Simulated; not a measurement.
Bi2S3:
Space group Pnma (No. 62); a = 11.0081 Å, b = 3.9390 Å, c = 10.8356 Å, α = β = γ = 90.00°

```csv
atom,site,symmetry,x,y,z
Bi,4c,.m.,0.4953,0.2500,0.3242
Bi,4c,.m.,0.1681,0.2500,0.5299
S,4c,.m.,0.2810,0.2500,0.1955
S,4c,.m.,0.0499,0.7500,0.3706
S,4c,.m.,0.1232,0.2500,0.9427
```

Relaxed at zero pressure with LDA in a plane-wave PAW code.

Question: The volume is lowered by 6 % and shape and atoms relax at that volume. What pressure results, and how do the axes share the change?

Answer: 3.6 GPa; a -2.3 %, b -1.4 %, c -2.3 %; the energy rises by 15 meV/atom.

Question: The gap sampled on the k-mesh is 1.10 eV before. And after?

Answer: 0.98 eV.

Question: Give the new structure.

Answer: 
Space group Pnma (No. 62); a = 10.7512 Å, b = 3.8820 Å, c = 10.5820 Å, α = β = γ = 90.00°

| atom | site | symmetry | x | y | z |
|---|---|---|---|---|---|
| Bi | 4c | .m. | 0.5041 | 0.2500 | 0.3233 |
| Bi | 4c | .m. | 0.1747 | 0.2500 | 0.5285 |
| S | 4c | .m. | 0.2779 | 0.2500 | 0.2007 |
| S | 4c | .m. | 0.0511 | 0.7500 | 0.3710 |
| S | 4c | .m. | 0.1245 | 0.2500 | 0.9411 |

The phase is kept; no other phase was compared at this pressure.

The cell was relaxed with LDA under the symmetry of its start. A crystal of weakly bound ribbons, which run along b, computed without a dispersion correction: the cell and the soft elastic constants depend strongly on that. Scalar-relativistic: spin–orbit coupling is off unless named, which matters more the heavier the elements.

Potentials: the later of the program's two PAW sets.
